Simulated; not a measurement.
## Si, first-principles data

Si:
```
Si
1.0
    4.68254     2.70347     1.86802
   -4.68254     2.70347     1.86802
    0.00000    -5.40693     1.86802
Si
8
Direct
  0.02384   0.72207   0.52628
  0.97616   0.27793   0.47372
  0.52628   0.02384   0.72207
  0.47372   0.97616   0.27793
  0.72207   0.52628   0.02384
  0.27793   0.47372   0.97616
  0.71575   0.71575   0.71575
  0.28425   0.28425   0.28425
```

Space group R-3 (No. 148); conventional cell a = 9.3651 Å, b = 9.3651 Å, c = 5.6040 Å, α = 90.00°, β = 90.00°, γ = 120.00°.

Method: the unnamed program at the PBEsol level (PAW). The cell and atoms are relaxed at this level. Other levels are named where they apply.

**Cell and energy**

```yaml
volume_per_atom: 17.74 Å³
density: 2.63 g/cm³
```

**Electronic structure**

```yaml
electronic_character: metallic (no gap)
Density of states at the Fermi level: 0.05 states/eV per atom (mean over ±0.08 eV)
```

**Mechanics**

```yaml
Bulk modulus (Birch–Murnaghan fit): 844 kbar
Pressure derivative B′: 3.9
Elastic constants (relaxed ions, GPa): C11 = 177, C12 = 48.7, C13 = 44.6, C14 = 8.7, C33 = 144, C44 = 61.5, C15 = -10.1
mechanical_stability: stable (all eigenvalues of C positive)
hill_bulk_and_shear_moduli: 85.6 and 60.3 GPa
Young's modulus: 146 GPa
Poisson's ratio: 0.21
debye_temperature_from_the_elastic_constants: 604 K
```

**Phonons**

```yaml
highest_zone_centre_frequency: 482 cm^-1
zone_centre_stability: no imaginary mode at Γ
```

The workflow started from a Materials Project entry (that database holds measured and hypothetical structures alike); the Crystallography Open Database copy checked does not list it. It is not the phase usual at ambient conditions (space group No. 227). The cell was relaxed with PBEsol under the symmetry of its start. As this level gives no gap, shear constants depend on the k-mesh and smearing (Fermi–Dirac, 0.1 eV here). As this level gives no gap, phonon frequencies hold no LO–TO term and depend on the k-mesh and smearing (Fermi–Dirac, 0.1 eV here).

Potentials: the later of the program's two PAW sets.
